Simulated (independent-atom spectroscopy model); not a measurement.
X-ray reflectivity of Be / Nb₂O₅ / NiO / VO₂ / Si

Calculated: specular X-ray reflectivity by Parratt recursion with Névot-Croce roughness and Henke factors; no beam divergence or background; θ is the grazing angle of incidence, not 2θ. Photon energy 8047.8 eV; layers from the top.

```
layer  density (g/cm³)  thickness (nm)  roughness of its top (nm)
   Be              1.6            3.12                       0.19
Nb₂O₅             4.09            1.73                       0.16
  NiO             6.66            2.46                       0.25
  VO₂             4.46              27                       0.76
   Si             2.33       substrate                       0.25
```

```
θ (°)  log₁₀ R
 0.08     0.00
 0.11    -0.01
 0.14    -0.01
 0.17    -0.01
  0.2    -0.02
 0.23    -0.03
 0.26    -0.05
 0.29    -0.11
 0.32    -0.58
 0.35    -0.71
 0.38    -0.93
 0.41    -1.53
 0.44    -1.36
 0.47    -1.41
  0.5    -1.88
 0.53    -2.32
 0.56    -2.03
 0.59    -2.01
 0.62    -2.34
 0.65    -2.99
 0.68    -2.80
 0.71    -2.49
 0.74    -2.53
 0.77    -2.89
  0.8    -3.42
 0.83    -3.01
 0.86    -2.78
 0.89    -2.91
 0.92    -3.43
 0.95    -3.72
 0.98    -3.26
 1.01    -3.19
 1.04    -3.54
 1.07    -4.62
  1.1    -4.05
 1.13    -3.72
 1.16    -3.94
 1.19    -4.94
 1.22    -4.53
 1.25    -4.14
 1.28    -4.45
 1.31    -5.94
 1.34    -4.32
 1.37    -4.02
  1.4    -4.23
 1.43    -5.16
 1.46    -4.45
 1.49    -4.01
 1.52    -4.03
 1.55    -4.51
 1.58    -4.78
 1.61    -4.19
 1.64    -4.05
 1.67    -4.29
  1.7    -4.89
 1.73    -4.55
 1.76    -4.21
 1.79    -4.26
 1.82    -4.71
 1.85    -5.07
```

The reflectivity stays below one half from 0.32° on. Away from its ends the grid shows 11 minima deeper than 0.02 in log₁₀ R, and log₁₀ R is -5.1 at 1.85°.
